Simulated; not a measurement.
**CrTe₃ and its competing phases**

Level of theory: DFT PBE, scalar-relativistic, plane waves, PAW. Settings: cutoff 420 eV, Γ-centred meshes spaced at most about 0.3 Å⁻¹, and about 0.25 Å⁻¹ or finer for metals (2π included), Gaussian smearing. Spin is collinear.

The zero of energy is the elements' standard structures at the same level; no fitted shifts are applied.

Temperature and zero-point effects are left out. No dispersion correction is applied, so the spacing and binding between layers, chains or molecules are poorly described (CrTe2 P-3m1). These runs have no spin–orbit coupling, which can matter for Te. The reference form of Te is held partly by dispersion forces, which this level lacks. The magnetic state reached may not be the lowest.

The competitors are the elements and 6 reference phases of this chemical system (from databases or known types: Cr2Te3, Cr3Te4, Cr5Te8, CrTe, CrTe2, CrTe3), relaxed at the same level; other known phases may be missing.

The candidate was reached from: random cell.

```
CELL_PARAMETERS angstrom
6.40575 0.00000 0.00000
-3.20288 5.54754 0.00000
0.00000 0.00000 3.27363
ATOMIC_POSITIONS crystal
Cr 0.00000 0.00000 0.00000
Te 0.50000 0.00000 0.00000
Te 0.00000 0.50000 0.00000
Te 0.50000 0.50000 0.00000
```

Problem. Into what would it decompose?

Solution. Its formation energy is 0.520 eV/atom. The lowest competing mixture at this composition is this:

| phase | space group | source | share of atoms | ΔE_f (eV/atom) |
| --- | --- | --- | --- | --- |
| Te | - | element | 0.2500 | 0.000 |
| CrTe2 | P-3m1 (No. 164) | Materials Project | 0.7500 | -0.185 |

The mixture lies at -0.139 eV/atom, and the candidate lies 0.66 eV/atom above it. The candidate matches no cell in the subsets of the Crystallography Open Database and the Materials Project at hand. A phase this far over the hull is unlikely to be made. It carries parallel moments up to 4.3 μB.
